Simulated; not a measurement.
ZrO2:
```
ZrO2
1.0
    5.28672     0.00000     0.00000
    0.00000     5.07216     0.00000
    0.00000     0.00000     5.09777
Zr O
4 8
Direct
  0.03050   0.73358   0.74881
  0.96950   0.26642   0.24881
  0.46950   0.73358   0.24881
  0.53050   0.26642   0.74881
  0.22921   0.46375   0.50010
  0.77079   0.53625   0.00010
  0.27079   0.46375   0.00010
  0.72921   0.53625   0.50010
  0.36589   0.93233   0.60710
  0.63411   0.06767   0.10710
  0.13411   0.93233   0.10710
  0.86589   0.06767   0.60710
```

Relaxed with r²SCAN. Special points in fractions of this cell's reciprocal vectors: Γ (0.000, 0.000, 0.000); X (0.500, 0.000, 0.000); S (0.500, 0.500, 0.000); Y (0.000, 0.500, 0.000); Z (0.000, 0.000, 0.500); U (0.500, 0.000, 0.500); R (0.500, 0.500, 0.500); T (0.000, 0.500, 0.500).

Task: List the band energies nearest the valence-band maximum at these points for plane-wave PAW r²SCAN.

Result: In eV from the valence-band maximum; about four levels below and three above (degenerate sets whole), none deeper than 8.9 eV; points with the same levels are listed once.

| k | below | above |
|---|---|---|
| Γ | -0.76 -0.26 -0.12 0.00 | 4.93 4.96 5.15 |
| X | -0.66 -0.66 -0.42 -0.42 | 5.09 5.09 5.43 5.43 |
| S | -0.70 -0.70 -0.46 -0.46 | 4.73 4.73 4.97 4.97 |
| Y | -0.73 -0.40 -0.18 -0.12 | 4.41 4.83 4.93 |
| Z | -0.37 -0.37 -0.26 -0.26 | 4.56 4.56 5.10 5.10 |
| U | -0.69 -0.69 -0.69 -0.69 | 5.03 5.03 5.03 5.03 |
| R | -0.83 -0.83 -0.83 -0.83 | 4.62 4.62 4.62 4.62 |
| T | -0.93 -0.93 -0.37 -0.37 | 4.50 4.50 4.79 4.79 |

Space group Pca2_1. The r²SCAN relaxation kept the symmetry of its start. No spin polarisation was allowed. Scalar-relativistic: spin–orbit coupling is off unless named, which matters more the heavier the elements.

Potentials: the earlier of the program's two PAW sets. The files were generated under PBE; for other functionals the program regenerates the frozen cores, and for LDA and PBEsol the local potential too.
